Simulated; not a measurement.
CaBr$_{2}$:
```
CaBr2
1.0
    6.80921     0.00000     0.00000
    0.00000     6.80921     0.00000
    0.00000     0.00000     4.36034
Ca Br
2 4
Direct
  0.00000   0.00000   0.00000
  0.50000   0.50000   0.50000
  0.80194   0.19806   0.50000
  0.19806   0.80194   0.50000
  0.30194   0.30194   0.00000
  0.69806   0.69806   0.00000
```

Relaxed with r²SCAN.

Give charges and volumes of the independent atoms from Bader basins, DFT-r²SCAN with PAW potentials.



```tsv
atom	Bader charge (e)	Bader volume (Å³)
Ca1	+1.59	14.0
Br3	-0.79	43.4
```

Space group P4_2/mnm (rutile). The first step of the workflow began from a Materials Project structure, measured or hypothetical; the Crystallography Open Database copy checked does not list it. COD files the formula under space group No. 58, so this cell is another polymorph or a model. Whether it is the stable phase at ambient conditions was not checked. Symmetry was held in the r²SCAN relaxation; its stability against distortions is not shown here.

Potentials: the later of the program's two PAW sets.
